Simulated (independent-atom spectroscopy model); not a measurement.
Calculated for a thin film: kinematic factor at the mean atomic weight, Rutherford cross section in the laboratory frame with L'Ecuyer screening, area = atoms × cross section. Energy loss, isotope splitting and nuclear resonances are left out, resolution is ideal, and atoms about as light as the ion give no peak. Conditions: 2 MeV ⁴He ions, scattering angle 120°.

**Question.** Which composition gives this spectrum?

```
energy (keV)  relative intensity
        1786                44.1
        1801               100.0
        1848                82.4
```

In this model the signal per atom, relative to the largest, is 0.535 for the peak at 1786, 0.607 for the peak at 1801, 1.00 for the peak at 1848.

A. EuIn₄Pd
B. EuInPd
C. EuIn₂Pd
D. Eu₂InPd₂

**Answer.** C. Assignments: 1786 Pd, 1801 In, 1848 Eu. Intensity over signal per atom gives Pd 44.1/0.535 ≈ 82, In 100.0/0.607 ≈ 160, Eu 82.4/1.00 ≈ 82, in the ratio 1 : 2 : 1.
